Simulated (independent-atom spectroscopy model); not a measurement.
Simulated: angle-resolved photoelectron peak ratio of a uniform film on a substrate, with effective attenuation lengths from TPP-2M inelastic mean free paths (nominal band gaps) corrected for elastic scattering by the single-scattering albedo, Dirac-Hartree-Slater cross sections, magic-angle geometry in the dipole approximation. Angles are from the surface normal. Film MgF₂ (2.89 g/cm³) on SrTiO₃ (5.12 g/cm³), photon energy 1486.7 eV, peaks Mg 1s (film) and O 1s (substrate).

Attenuation lengths: 0.696 nm for the film peak in the film, 2.54 nm for the substrate peak in the film and 1.58 nm in the substrate.

Problem. The model is R = R∞·[1 − exp(−d/(L_f cos θ))]/exp(−d/(L_s cos θ)), with L_f and L_s the lengths of the film and substrate peaks in the film, and R∞ = 0.9571 the ratio of the two bulk signals. How thick is the film?

```
emission angle (°)  film/substrate ratio
                 0                  21.6
                10                  22.6
                20                  26.3
                30                  34.9
                40                  55.8
                45                  78.3
                50                   122
                55                   218
```

Solution. d = 7.9 nm. At normal emission 1 − exp(−d/L_f) = 1.00 and exp(−d/L_s) = 0.0444, which gives R ≈ 21.6.
